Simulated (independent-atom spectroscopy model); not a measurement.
# Simulated characterisation of K₅Te₃

Density 3.101 g/cm³ (from a cell in the Crystallography Open Database); formula mass 578 g/mol; mass fractions K 33.8 %, Te 66.2 %.

**X-ray optical constants.** Computed refractive index n = 1 − δ + iβ (Henke tables, independent atoms, no near-edge structure). The attenuation length counts photoabsorption alone, and no critical angle is given where β exceeds 0.3 δ.

```csv
hν (eV),δ,β,attenuation length (μm),critical angle (°)
107,2.460e-02,1.735e-02,0.0532,–
184,5.950e-03,1.216e-03,0.441,6.25
392.4,1.554e-03,1.235e-03,0.204,–
676.8,7.632e-04,6.304e-04,0.231,–
1253.6,3.175e-04,1.056e-04,0.745,–
1330,2.849e-04,8.680e-05,0.855,–
1486.7,2.310e-04,5.997e-05,1.11,1.23
2984.3,5.599e-05,5.256e-06,6.29,0.606
6930.3,1.162e-05,1.536e-06,9.27,0.276
7820,9.197e-06,9.868e-07,12.8,0.246
```

The total electron density is 0.811 per Å³.

**Photoelectron survey.** Simulated survey. Each area is atoms × Dirac-Hartree-Slater cross section × dipole angular factor (unpolarised light) × TPP-2M mean free path, with flat transmission and tabulated elemental binding energies, so there are no chemical shifts. The TPP-2M gap parameter is set to 0, which shortens the paths if the solid is an insulator. Listed are full shells bound by more than 14 eV, with kinetic energy above 150 eV and area above 1 % of the strongest (a doublet is listed only if both partners pass the cuts on binding and kinetic energy, and then whole if its stronger partner passes 1 %); Auger lines and the 2s levels of N, O and F are left out, and shallow levels are bands in real solids.

Conditions: photon energy 1253.6 eV, 54.7° between source and analyser.

```
binding energy (eV)  assignment  relative intensity
               18.3        K 3p                 5.5
               34.8        K 3s                 3.8
               40.4    Te 4d5/2                18.1
               41.9    Te 4d3/2                12.5
              103.3       Te 4p                22.2
              169.4       Te 4s                 6.1
              294.6     K 2p3/2                33.2
              297.3     K 2p1/2                17.0
              378.6        K 2s                23.3
              573.0    Te 3d5/2               100.0
              583.4    Te 3d3/2                68.0
              820.8    Te 3p3/2                34.2
              870.8    Te 3p1/2                14.6
             1006.0       Te 3s                 7.8
```

**Electron-excited X-ray lines.** Calculated thin-foil intensities (RBEB ionisation, xraylib yields and rates) for an ideal detector. Only a fixed set of main lines is modelled (Kα, Kβ; from Sc Lℓ, Lη, Lα, Lβ1-4,6,15, Lγ1-3; from Gd Mα and Mβ, which are rough), and Siegbahn partners within 80 eV are merged at their weighted mean. Lines under 0.5 % are left out.

Conditions: 300 keV beam, spectrum up to 20 keV.

```tsv
energy (keV)	assignment	relative intensity
3.313	K Kα1,2	100.0
3.335	Te Lℓ	2.1
3.590	K Kβ1,3	11.6
3.606	Te Lη	0.72
3.768	Te Lα1,2	56.0
4.029	Te Lβ1	25.3
4.101	Te Lβ3,4	10.4
4.302	Te Lβ2,15	7.5
4.572	Te Lγ1	3.4
4.829	Te Lγ2,3	2.2
```

**Photon attenuation.** Mixture-rule values, computed from tabulated elemental coefficients (Elam et al. 2002): photoabsorption, coherent and incoherent scattering.

```
hν (keV)  μ/ρ (cm²/g)  half-value layer (mm)  photo (%)  coherent (%)  incoherent (%)
    12.1        75.23                 0.0297       97.6           2.3             0.1
      15        42.07                 0.0531       96.6           3.2             0.2
      30        6.369                  0.351       89.9           8.3             1.8
     150       0.4834                   4.62       69.7           7.5            22.7
     200       0.2715                   8.23       54.4           7.9            37.7
     300       0.1476                   15.1       32.0           6.8            61.3
     511      0.08936                   25.0       13.0           4.0            83.1
     535      0.08644                   25.9       11.9           3.8            84.3
     641      0.07648                   29.2        8.7           3.0            88.3
   661.7      0.07493                   29.8        8.3           2.9            88.8
```
